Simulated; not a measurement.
A run. Input:

Input:
```yaml
crystal:
  lattice:
    - [3.7700000986, 0.0, 0.0]
    - [-1.8850000493, 3.2649158577, 0.0]
    - [0.0, 0.0, 12.13]
  atoms:
    - { symbol: La, position: [0.0, 0.0, 0.0] }
    - { symbol: La, position: [0.0, 0.0, 0.5] }
    - { symbol: La, position: [0.3333333333, 0.6666666667, 0.25] }
    - { symbol: La, position: [0.6666666667, 0.3333333333, 0.75] }
kpoints:
  mp_grid: { grid: [10, 10, 3] }
basis: { xc_grid: 2 }
hamiltonian:
  xc: pbe
  pseudopotentials: { paw: { folder: ./paw }, kind: paw }
scf:
  occupations: { method: gaussian, width: 0.1 }
relax:
  f_tol: 0.02
  max_steps: 150
  cell: {}
output: { eigenvalues: true }
```

Output (shortened):

```
Pseudopotential: La, paw, valence charge 11
Functional definition: PBE
Crystal: 4 atoms, lattice volume = 149.305 Å³
Basis set: ecut = 420 eV, 2909 PW (Γ), exchange–correlation on 54×54×180 points (8 copies of the dense FFT grid, shifted against one another)
Bands: 27, of which v1, the nominal top of the filled ones, is band 22 counted from 1 (21 counted from 0)
Symmetry: 24 space group operations
Space group: P63/mmc (ITA 194), of the structure as read, at distance tolerance 5.3e-5 Å
k-points: 28 of 300
SCF iter   1: F=—  HF=-25001.531411 eV  |F-HF|=—  |Δ(HF+E_count)|=         —  Δρ=2.12e-2  dr2=7.44e-1  ethr=3.10e-3  ⟨swp⟩=7.3  Hψ=4021  notcnv=0
preconditioner: auto → Kerker (q_TF=auto, 2.226 Å⁻¹)
SCF iter   2: F=—  HF=-25001.332557 eV  |F-HF|=—  |Δ(HF+E_count)|=   1.99e-1  Δρ=1.13e-2  dr2=2.25e-1  ethr=1.69e-3  ⟨swp⟩=3.9  Hψ=1353  notcnv=0  defer=7
SCF iter   3: F=—  HF=-25001.234948 eV  |F-HF|=—  |Δ(HF+E_count)|=   9.76e-2  Δρ=1.36e-3  dr2=2.40e-3  ethr=5.10e-4  ⟨swp⟩=4.8  Hψ=1757  notcnv=0  defer=7
SCF iter   4: F=—  HF=-25001.236240 eV  |F-HF|=—  |Δ(HF+E_count)|=   1.29e-3  Δρ=5.66e-4  dr2=7.35e-4  ethr=5.46e-6  ⟨swp⟩=2.7  Hψ=1539  notcnv=0  defer=6
SCF iter   5: F=—  HF=-25001.236061 eV  |F-HF|=—  |Δ(HF+E_count)|=   1.78e-4  Δρ=1.22e-4  dr2=3.63e-5  ethr=1.67e-6  ⟨swp⟩=2.2  Hψ=1354  notcnv=0  defer=6
SCF iter   6: F=—  HF=-25001.236066 eV  |F-HF|=—  |Δ(HF+E_count)|=   4.12e-6  Δρ=5.26e-5  dr2=6.88e-6  ethr=8.24e-8  ⟨swp⟩=2.2  Hψ=1354  notcnv=0  defer=5
SCF iter   7: F=—  HF=-25001.236064 eV  |F-HF|=—  |Δ(HF+E_count)|=   1.74e-6  Δρ=6.68e-6  dr2=1.09e-7  ethr=1.56e-8  ⟨swp⟩=2.6  Hψ=1441  notcnv=0  defer=5
SCF iter   8: F=-25001.236064 eV  HF=-25001.236064 eV  |F-HF|=3.59e-9  |Δ(HF+E_count)|=   1.62e-9  Δρ=2.08e-6  dr2=9.84e-9  ethr=2.27e-10  ⟨swp⟩=11.0  Hψ=4413  notcnv=0
SCF 1 converged in 8 iterations: F = -25001.236064 eV  dr2 = 9.84e-9
relax step   1: F+E_penalty+E_count = -25001.23606379 eV  Δ(F+E_penalty+E_count) = +0.000e0 eV  max|allowed force component| = 3.354e-17 eV/Å  Δτ_max = 0.0000 Å  P = -0.029 GPa  Ω = 149.305 Å³  (8 SCF iters, dr2 threshold 1.00e-7 eV, accepted)
Crystal: 4 atoms, lattice volume = 149.178 Å³
iter 1 solved again at ethr=7.96e-8 eV; its pass at ethr=3.10e-3 eV (dr2=3.50e-5 eV) is discarded
SCF iter   1: F=—  HF=-25001.236411 eV  |F-HF|=—  |Δ(HF+E_count)|=         —  Δρ=1.42e-4  dr2=4.11e-5  ethr=7.96e-8  ⟨swp⟩=4.6  Hψ=5882  notcnv=0
preconditioner: auto → Kerker (q_TF=auto, 2.226 Å⁻¹)
SCF iter   2: F=—  HF=-25001.236410 eV  |F-HF|=—  |Δ(HF+E_count)|=   1.49e-6  Δρ=8.68e-5  dr2=1.47e-5  ethr=7.96e-8  ⟨swp⟩=1.0  Hψ=757  notcnv=0
SCF iter   3: F=—  HF=-25001.236407 eV  |F-HF|=—  |Δ(HF+E_count)|=   2.66e-6  Δρ=1.11e-5  dr2=2.62e-7  ethr=3.35e-8  ⟨swp⟩=2.2  Hψ=988  notcnv=0
SCF iter   4: F=-25001.236407 eV  HF=-25001.236407 eV  |F-HF|=7.55e-9  |Δ(HF+E_count)|=   7.25e-9  Δρ=3.50e-6  dr2=2.63e-8  ethr=1.89e-10  ⟨swp⟩=8.2  Hψ=3934  notcnv=0
SCF 2 converged in 4 iterations: F = -25001.236407 eV  dr2 = 2.63e-8
relax step   2: F+E_penalty+E_count = -25001.23640706 eV  Δ(F+E_penalty+E_count) = -3.433e-4 eV  max|allowed force component| = 1.475e-17 eV/Å  Δτ_max = 0.0000 Å  P = -0.009 GPa  Ω = 149.178 Å³  energy of the carried Pulay correction = +3.826e-6 eV  (4 SCF …
Crystal: 4 atoms, lattice volume = 149.124 Å³
Basis set: ecut = 420 eV, 2933 PW (Γ), exchange–correlation on 54×54×180 points (8 copies of the dense FFT grid, shifted against one another)
iter 1 solved again at ethr=3.41e-8 eV; its pass at ethr=3.10e-3 eV (dr2=1.50e-5 eV) is discarded
SCF iter   1: F=—  HF=-25001.236473 eV  |F-HF|=—  |Δ(HF+E_count)|=         —  Δρ=9.37e-5  dr2=1.78e-5  ethr=3.41e-8  ⟨swp⟩=4.9  Hψ=5827  notcnv=0
preconditioner: auto → Kerker (q_TF=auto, 2.226 Å⁻¹)
SCF iter   2: F=—  HF=-25001.236475 eV  |F-HF|=—  |Δ(HF+E_count)|=   1.83e-6  Δρ=5.80e-5  dr2=6.67e-6  ethr=3.41e-8  ⟨swp⟩=1.0  Hψ=756  notcnv=0
SCF iter   3: F=—  HF=-25001.236473 eV  |F-HF|=—  |Δ(HF+E_count)|=   1.69e-6  Δρ=6.76e-6  dr2=9.10e-8  ethr=1.51e-8  ⟨swp⟩=2.2  Hψ=949  notcnv=0
SCF iter   4: F=-25001.236473 eV  HF=-25001.236473 eV  |F-HF|=2.15e-9  |Δ(HF+E_count)|=   1.04e-8  Δρ=2.33e-6  dr2=1.02e-8  ethr=2.85e-11  ⟨swp⟩=8.7  Hψ=4348  notcnv=0
SCF 3 converged in 4 iterations: F = -25001.236473 eV  dr2 = 1.02e-8
relax step   3: F+E_penalty+E_count = -25001.23647314 eV  Δ(F+E_penalty+E_count) = -6.609e-5 eV  max|allowed force component| = 3.094e-17 eV/Å  Δτ_max = 0.0000 Å  P = -0.001 GPa  Ω = 149.124 Å³  energy of the carried Pulay correction = +5.371e-6 eV  (4 SCF …
Crystal: 4 atoms, lattice volume = 149.124 Å³
Basis set: ecut = 420 eV, 2933 PW (Γ), exchange–correlation on 54×54×162 points (8 copies of the dense FFT grid, shifted against one another)
iter 1 solved again at ethr=2.61e-7 eV; its pass at ethr=3.10e-3 eV (dr2=1.15e-4 eV) is discarded
SCF iter   1: F=—  HF=-25001.236466 eV  |F-HF|=—  |Δ(HF+E_count)|=         —  Δρ=2.82e-6  dr2=1.38e-8  ethr=2.61e-7  ⟨swp⟩=5.5  Hψ=6768  notcnv=0
preconditioner: auto → Kerker (q_TF=auto, 2.226 Å⁻¹)
SCF iter   2: F=—  HF=-25001.236469 eV  |F-HF|=—  |Δ(HF+E_count)|=   3.16e-6  Δρ=1.51e-6  dr2=3.22e-9  ethr=3.13e-11  ⟨swp⟩=3.7  Hψ=1803  notcnv=0
SCF iter   3: F=—  HF=-25001.236469 eV  |F-HF|=—  |Δ(HF+E_count)|=   2.24e-9  Δρ=7.85e-7  dr2=9.95e-10  ethr=7.32e-12  ⟨swp⟩=2.0  Hψ=1145  notcnv=0
SCF iter   4: F=—  HF=-25001.236469 eV  |F-HF|=—  |Δ(HF+E_count)|=  5.24e-10  Δρ=1.38e-7  dr2=4.29e-11  ethr=2.26e-12  ⟨swp⟩=2.8  Hψ=1321  notcnv=0
SCF iter   5: F=-25001.236469 eV  HF=-25001.236469 eV  |F-HF|=0.00e0  |Δ(HF+E_count)|=  7.28e-12  Δρ=3.88e-8  dr2=4.89e-12  ethr=1.00e-12  ⟨swp⟩=6.2  Hψ=3162  notcnv=0
SCF 4 converged in 5 iterations: F = -25001.236469 eV  dr2 = 4.89e-12
relax step   4: F+E_penalty+E_count = -25001.23646903 eV  Δ(F+E_penalty+E_count) = +4.113e-6 eV  max|allowed force component| = 2.515e-17 eV/Å  Δτ_max = 0.0000 Å  P = -0.001 GPa  Ω = 149.124 Å³  stress off target by 1.28e-3 GPa  SCF on the basis re-selected …
basis re-selected at this cell: Δ(F+E_penalty+E_count) = +4.113e-6 eV, ΔP =  0.000 GPa vs the last step
the relaxation is at rest under the 24 symmetry operations that the run kept from its start: a minimum is not shown …
SCF converged after 5 iterations
Stability not checked: this state was not tested for a lower state beside it, because too few of the mixer's solves of this state at the end of the SCF gave a …
Free energy (F): -25001.236469 eV
Harris-Foulkes:  -25001.236469 eV  (|F-HF|=0.00e0)
Internal energy: -25001.201274 eV  (E = F + TS)
E sigma→0 (E₀):  -25001.218871 eV
Entropy (-TS):   -0.035196 eV (-8.799 meV/atom)
Fermi energy:    10.943137 eV
--- Per-component energies (eV) ---
  E_band       = -186.370613
  E_kinetic    = 744.568769
  E_local      = -1282.110384  (includes V_loc(G=0)·N_el)
  E_nonlocal   = 347.706778
  E_hartree    = 435.897012
  E_xc         = -570.506572
  E_vxc        = -578.945125  (∫ρ·V_xc dr)
  E_paw        = -21664.148419  (= ΣΔE_a)
  E_vpaw       = -289.384663  (= ΣTr[D̂ρ^β])
  E_aug_tail   = -0.000002  (compensation charges beyond the density's cutoff)
  E_ewald      = -3012.608456
  E_smearing   = -0.035196  (= −TS)
  E_closure    = 0.000000  (closes the sum)
  Σ components = -25001.236469   (vs F -25001.236469, Δ=0.00e0)
  [band-id]    e_kinetic+e_local+e_nonlocal+2·e_hartree+e_vxc+e_vpaw+e_augmentation_tail = -186.370604   (vs E_band -186.370613, Δ=8.92e-6)
--- Forces (eV/Å), atoms counted from 1 ---
  atom   1  La     0.00000000     0.00000000     0.00000000
  atom   2  La     0.00000000     0.00000000     0.00000000
  atom   3  La     0.00000000     0.00000000     0.00000000
  atom   4  La     0.00000000     0.00000000     0.00000000
  max |Σ_I F_I| component: 4.63e-18 eV/Å
--- Stress (GPa, compression-positive) ---
       -0.001281       0.000000       0.000000
        0.000000      -0.001281       0.000000
        0.000000       0.000000      -0.001034
  P = ⅓ Tr σ = -0.0012 GPa (-0.012 kbar)
--- Band table (eV; the first three rows and the last of 28) ---
  k-point 0: bands = ["-21.9536", "-21.8564", "-21.8458", "-21.7452", "-6.3152", "-5.6516", "-5.6479", "-5.1247", "-5.1247", "-5.0380", "-5.0380", "-5.0186", "-5.0186", "-4.9292", "-4.9292", "-4.8920", "7.7125", "9.0392", "9.0563", "9.1724", "11.4165", …
  k-point 1: bands = ["-21.9401", "-21.9030", "-21.7984", "-21.7596", "-6.2302", "-5.9918", "-5.2850", "-5.1121", "-5.1121", "-5.0776", "-5.0776", "-5.0005", "-4.9784", "-4.9784", "-4.9425", "-4.9425", "7.9259", "8.4739", "9.2124", "9.2577", "11.5524", …
  k-point 2: bands = ["-21.9382", "-21.8452", "-21.8346", "-21.7385", "-6.2741", "-5.6677", "-5.6650", "-5.2258", "-5.1576", "-5.1064", "-5.0934", "-5.0611", "-5.0416", "-5.0316", "-4.9419", "-4.9101", "7.9730", "9.2759", "9.2887", "9.4141", "11.1221", …
  k-point 27: bands = ["-21.7311", "-21.7268", "-21.7100", "-21.7059", "-6.0232", "-5.9941", "-5.9863", "-5.8756", "-5.7567", "-5.7353", "-5.6098", "-5.5625", "-5.3731", "-5.2634", "-5.2201", "-5.1757", "9.8664", "9.8852", "10.3294", "10.6085", "10.7174", …
--- Relaxed structure (3 steps of the walk, 3 accepted, 1 SCFs on fresh bases) ---
  F+E_penalty+E_count = -25001.23646903 eV   max|allowed force component| = 2.515e-17 eV/Å   (the final SCF, on the basis selected at the relaxed cell)
  cell:  # Å, volume = 149.1238 Å³
    - [3.7753285340240703, 0.0, 1.8257867781486823e-19]
    - [-1.8876642670120352, 3.269530418097108, 0.0]
    - [5.874480912354227e-19, 0.0, 12.081108152158722]
  atoms:
    - { symbol: La, position: [0.0, 0.0, 0.0] }
    - { symbol: La, position: [0.0, 0.0, 0.49999999999999994] }
    - { symbol: La, position: [0.3333333333333333, 0.6666666666666667, 0.24999999999999997] }
    - { symbol: La, position: [0.6666666666666667, 0.3333333333333333, 0.7499999999999998] }
```

Cost: roughly 30 core-seconds on shared cores.

Space group P6_3/mmc (dhcp (α-La type)). The PBE relaxation kept the symmetry of its start. Spin–orbit coupling is left out wherever it is not named.

Potentials: the earlier of the program's two PAW sets.

The program is a plane-wave DFT code.
